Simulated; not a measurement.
**Fe started on a Si site in 4H-SiC, 96 atoms, charge +1**

Computed with DFT, PBEsol, PAW, plane waves.

Command:

```sh
dft run in.yaml --threads 2 --pin off --max-ram 20900MiB --runs-dir r --events-out ev --progress --plain --backend cuda --devices 0, --max-vram 18GiB
```

The input less its lattice and atoms (starting moments on atoms near the defect: 5 μB in all):

```yaml
crystal:
  symmetry: { detect: false }
kpoints:
  mp_grid: { grid: [1, 1, 1], shift: [0.25, 0.25, 0.25] }
hamiltonian:
  xc: pbesol
total_charge: 1
magnetization:
  spin_polarized: true
scf:
  occupations: { method: fermi_dirac, width: 0.01 }
relax:
  f_tol: 0.03
  max_steps: 80
  escape_saddle: false
  adjacent_minimum: "off"
output:
  forces: true
  eigenvalues: true
  populations: true
  charged_corrections: { epsilon: 9.7 }
```

Start:

```
Si Fe C
1.0
     9.23420    0.00000    0.00000
     0.00000   10.66274    0.00000
     0.00000    0.00000   10.07595
Si Fe C
47 1 48
Cartesian
  9.2336 10.6531 5.0421
  3.0929 10.6449 5.0392
  1.5271 2.6317 5.0507
  0.0298 5.3275 5.0199
  6.1729 10.6524 5.0384
  4.6005 2.6573 5.0544
  1.5478 7.9743 5.0120
  7.6635 2.6282 5.0088
  6.1442 5.3238 5.0072
  4.6247 7.9764 5.0554
  7.6991 8.0123 5.0412
  9.2237 1.7665 2.5011
  3.0688 1.7873 2.5069
  1.5537 4.4276 2.4507
  9.2248 7.1002 2.5448
  6.1701 1.7892 2.5069
  4.6085 4.4191 2.5391
  3.0953 7.0847 2.5159
  1.5431 9.7580 2.5020
  7.6858 4.4747 2.5174
  6.1443 7.1118 2.5360
  4.6076 9.7697 2.4814
  7.7156 9.7500 2.5186
  1.5274 0.8707 7.5649
  9.2288 3.5605 7.5689
  4.6285 0.9246 7.5564
  3.0877 3.5362 7.5662
  1.5055 6.2400 7.5411
  0.0245 8.9051 7.5671
  7.6661 0.8909 7.5808
  6.1424 3.5431 7.5558
  4.6709 6.2585 7.5366
  3.0561 8.8764 7.5482
  7.7070 6.2057 7.5706
  6.1415 8.9046 7.5676
  9.2270 10.6431 10.0729
  3.0641 0.0040 0.0316
  1.5315 2.6417 10.0707
  0.0078 5.3763 10.0590
  6.1520 0.0170 10.0595
  4.6071 2.6465 0.0196
  3.0569 5.3270 0.0184
  1.5502 7.9965 10.0593
  7.7079 2.6799 10.0619
  6.1343 5.3111 0.0161
  4.6334 7.9816 0.0082
  7.6802 7.9790 0.0057
  3.0628 5.3278 5.0500
  9.2341 0.0233 1.8793
  3.1049 10.6268 1.8643
  1.5196 2.6792 1.8794
  0.0471 5.3291 1.8843
  6.1551 10.6485 1.8743
  4.6284 2.6822 1.8214
  3.0781 5.3296 1.8881
  1.5251 7.9889 1.8996
  7.7195 2.7003 1.9124
  6.1098 5.3411 1.8541
  4.6313 7.9832 1.8823
  7.7055 8.0072 1.8986
  9.2193 0.0193 6.9450
  3.0577 10.6596 6.9494
  1.5163 2.6902 6.9185
  9.2232 5.3179 6.9215
  6.1396 0.0628 6.9148
  4.6322 2.6628 6.9365
  3.0802 5.3120 6.9286
  1.5328 7.9791 6.9342
  7.6839 2.6415 6.9298
  6.1263 5.3171 6.8957
  4.6315 8.0022 6.9178
  7.6933 8.0082 6.9377
  9.2258 1.7449 4.4331
  3.0661 1.7823 4.4222
  1.5147 4.4360 4.4337
  0.0284 7.1558 4.4191
  6.1245 1.7937 4.3979
  4.6038 4.4621 4.4269
  3.0526 7.0969 4.4080
  1.5314 9.7756 4.3956
  7.7028 4.4599 4.4041
  6.1594 7.1391 4.4028
  4.6428 9.7738 4.4399
  7.7035 9.7403 4.3856
  1.5394 0.8809 9.4437
  0.0061 3.5569 9.4490
  4.6120 0.8992 9.4801
  3.0741 3.5322 9.4516
  1.5328 6.2208 9.4549
  0.0015 8.8724 9.4518
  7.6852 0.8738 9.4524
  6.1688 3.5369 9.4594
  4.6056 6.2418 9.4476
  3.0897 8.8789 9.4744
  7.7181 6.2231 9.4354
  6.1703 8.9029 9.4350
```

Steps:

```csv
step,energy less the first (eV),largest force component (eV/Å)
start,0.000,2.217
1,-0.875,1.123
2,-1.194,0.126
3,-1.196,0.071
4,-1.196,0.036
5,-1.196,0.005
```

End:

```xyz
96
Lattice="9.2342 0.0000 0.0000 0.0000 10.6627 0.0000 0.0000 0.0000 10.0759" Properties=species:S:1:pos:R:3 pbc="T T T"
Si    0.0010   10.6592    5.0409
Si    3.0765   10.6514    5.0403
Si    1.5508    2.6477    5.0507
Si    9.2205    5.3548    5.0527
Si    6.1534   10.6617    5.0405
Si    4.6044    2.6457    5.0498
Si    1.5173    7.9927    5.0507
Si    7.6946    2.6633    5.0404
Si    6.1620    5.3483    5.0500
Si    4.6352    7.9926    5.0510
Si    7.6916    8.0076    5.0408
Si    9.2331    1.7760    2.5146
Si    3.0766    1.7717    2.5153
Si    1.5441    4.4461    2.4971
Si    9.2294    7.1108    2.5161
Si    6.1547    1.7772    2.5149
Si    4.6106    4.4428    2.4987
Si    3.0768    7.1003    2.4978
Si    1.5384    9.7719    2.5151
Si    7.6946    4.4394    2.5124
Si    6.1568    7.1094    2.5166
Si    4.6149    9.7726    2.5156
Si    7.6934    9.7767    2.5183
Si    1.5350    0.8809    7.5622
Si    9.2291    3.5512    7.5586
Si    4.6162    0.8807    7.5625
Si    3.0758    3.5288    7.5442
Si    1.5185    6.2302    7.5432
Si    9.2275    8.8895    7.5627
Si    7.6932    0.8878    7.5591
Si    6.1567    3.5502    7.5587
Si    4.6351    6.2309    7.5447
Si    3.0758    8.8875    7.5598
Si    7.6916    6.2241    7.5652
Si    6.1582    8.8908    7.5629
Si    9.2317   10.6622    0.0010
Si    3.0761   10.6622   10.0759
Si    1.5353    2.6646   10.0694
Si    9.2323    5.3276   10.0687
Si    6.1547    0.0001    0.0016
Si    4.6170    2.6642   10.0687
Si    3.0768    5.3295   10.0537
Si    1.5385    7.9974   10.0691
Si    7.6934    2.6619   10.0739
Si    6.1545    5.3276   10.0712
Si    4.6144    7.9980   10.0698
Si    7.6928    7.9985    0.0024
Fe    3.0825    5.3292    5.0261
C     0.0001   10.6617    1.8893
C     3.0769   10.6600    1.8871
C     1.5407    2.6667    1.8883
C     0.0013    5.3329    1.8872
C     6.1539   10.6623    1.8900
C     4.6134    2.6653    1.8869
C     3.0783    5.3297    1.8683
C     1.5378    7.9923    1.8877
C     7.6946    2.6647    1.8868
C     6.1544    5.3315    1.8904
C     4.6161    7.9928    1.8881
C     7.6936    7.9981    1.8891
C     9.2310   10.6618    6.9266
C     3.0751   10.6603    6.9270
C     1.5329    2.6594    6.9274
C     9.2259    5.3303    6.9289
C     6.1540    0.0002    6.9259
C     4.6177    2.6587    6.9279
C     3.0779    5.3287    6.8940
C     1.5342    8.0007    6.9282
C     7.6927    2.6649    6.9251
C     6.1591    5.3288    6.9274
C     4.6174    8.0016    6.9288
C     7.6923    7.9971    6.9282
C     0.0044    1.7800    4.4106
C     3.0763    1.7657    4.4107
C     1.5518    4.4556    4.4174
C     9.2251    7.1140    4.4112
C     6.1526    1.7837    4.4100
C     4.6112    4.4414    4.4159
C     3.0748    7.0918    4.4149
C     1.5418    9.7631    4.4106
C     7.6966    4.4400    4.4091
C     6.1597    7.1098    4.4119
C     4.6134    9.7658    4.4111
C     7.6938    9.7813    4.4133
C     1.5372    0.8871    9.4537
C     9.2318    3.5527    9.4495
C     4.6151    0.8869    9.4535
C     3.0762    3.5549    9.4392
C     1.5400    6.2169    9.4378
C     9.2321    8.8846    9.4539
C     7.6934    0.8866    9.4516
C     6.1551    3.5528    9.4500
C     4.6145    6.2177    9.4404
C     3.0763    8.8851    9.4505
C     7.6930    6.2202    9.4558
C     6.1543    8.8856    9.4542
```

Self-consistency was reached.

Time: 21 s of wall time on one NVIDIA H100 with 2 processor threads, on a host shared with other runs; peak host memory 1.5 GiB.

Q: How much energy did the relaxation gain, and which atom moved most?

A: 1.20 eV in 5 steps, from a start with small random displacements; atom 54 (C) moved 0.07 Å, the median atom 0.03 Å (drift of the whole cell removed).

The moment started at 5 μB and ended at 1.0 μB; no other spin state is shown. The one k point has no symmetry partners, which can distort the end along one axis.
